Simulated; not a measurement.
One crystal and one scan (trigonal deformation path) at two levels, PBE (plane waves to 420 eV, PAW, scalar-relativistic) and PBEsol (plane waves to 420 eV, PAW, scalar-relativistic), each from its own relaxed cell and on its own mesh. The cell shown is that of PBE.

hypothetical BN (rock salt)

```
BN
1.0
    0.00000     1.75173     1.75173
    1.75173     0.00000     1.75173
    1.75173     1.75173     0.00000
N B
1 1
Direct
  0.00000   0.00000   0.00000
  0.50000   0.50000   0.50000
```

The cubic crystal is stretched along [111] and shrunk across it; the ratio is the stretch along the axis over the stretch across it, 1 for the crystal above. The volume and the fractional atomic positions are held.

Energies are extrapolated to zero smearing. BN was placed on the rocksalt prototype; in this space group it isn't among the measured cells at hand, so it is a hypothetical phase, unless it forms under other conditions; the measured ambient cells at hand have space group No. 186 or 194 or 216. BN was relaxed with its symmetry unable to fall. Meshes differ from point to point; differences under 0.01 eV/atom mean nothing. Percentages come from the unrounded values. Both scans cover ratio from 0.440 to 1.240.

| quantity | PBE | PBEsol | PBE − PBEsol |
|---|---|---|---|
| Lattice constant a (Å) | 3.503 | 3.483 | +0.020 (+0.6 %) |
| Energy at ratio 1/2 relative to ratio 1 (eV/atom) | 2.09 | 2.10 | -0.01 (-1 %) |

PBE gives the higher value for: lattice constant a. They agree on: energy at ratio 1/2 relative to ratio 1 (within 1.5 %). Both give the same starting structure (ratio 1) on this path: an energy minimum. Neither level is exact: the differences show how much the result hangs on the functional.

ΔE (eV/atom), each from the cubic cell at ratio 1 of its own level:

```csv
ratio,PBE,PBEsol
0.440,2.01,2.02
0.497,2.09,2.10
0.500,2.09,2.10
0.554,2.04,2.05
0.611,1.87,1.89
0.669,1.55,1.57
0.726,1.12,1.13
0.783,0.72,0.73
0.840,0.39,0.39
0.897,0.16,0.16
0.954,0.03,0.03
1.000,0.00,0.00
1.011,0.00,0.00
1.069,0.06,0.06
1.126,0.20,0.20
1.183,0.41,0.41
1.240,0.67,0.67
```

(Under strain, the slope of the energy per volume gives the stress and its curvature an elastic modulus.)
